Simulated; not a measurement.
Ga:
```
Ga
1.0
    2.70062     0.00000     0.00000
    0.00000     3.25944     0.00000
   -1.34149     0.00000     3.92894
Ga
2
Direct
  0.86176   0.25000   0.23280
  0.13824   0.75000   0.76720
```

Relaxed with LDA. Special points in fractions of this cell's reciprocal vectors: Γ (0.000, 0.000, 0.000); Z (0.000, 0.500, 0.000); D (0.000, 0.500, 0.500); B (0.000, 0.000, 0.500); A (-0.500, 0.000, 0.500); E (-0.500, 0.500, 0.500); C2 (-0.500, 0.500, 0.000); Y2 (-0.500, 0.000, 0.000).

Q: List the band energies nearest the Fermi level at these points for the unnamed program at the LDA level (PAW).

A: In eV from the Fermi level; about four levels below and three above (degenerate sets whole), none deeper than 8.9 eV; points with the same levels are listed once.

```json
[
 {"k": "Γ", "below": "-2.30 -1.56", "above": "1.50 5.52 9.93"},
 {"k": "Z", "below": "-8.23 -8.23", "above": "1.64 1.64 2.61 2.61"},
 {"k": "D", "below": "-6.31 -6.31 -4.73 -4.73", "above": "11.39 11.39 12.34 12.34"},
 {"k": "B", "below": "–", "above": "3.87 4.81 6.07"},
 {"k": "A", "below": "-6.29 -5.41 -1.60", "above": "0.10 6.18 6.73"},
 {"k": "E", "below": "-2.94 -2.94 -1.79 -1.79", "above": "2.05 2.05 4.57 4.57"},
 {"k": "C2", "below": "-2.93 -2.93 -1.83 -1.83", "above": "2.03 2.03 4.71 4.71"},
 {"k": "Y2", "below": "-6.28 -5.47 -1.53", "above": "0.13 6.24 6.77"}
]
```

Space group P2_1/m. The workflow started from a Materials Project entry (that database holds measured and hypothetical structures alike); the Crystallography Open Database files this formula in space group No. 63, but the cells were not matched. It is not the phase usual at ambient conditions (space group No. 64). The cell lies within 0.08 Å of space group Cmcm, so the lower symmetry may be a remainder of the relaxation. The cell was relaxed with LDA under the symmetry of its start; of distortions, only those at the zone centre were tested. Scalar-relativistic: spin–orbit coupling is off unless named, which matters more the heavier the elements.

Potentials: the later of the program's two PAW sets.
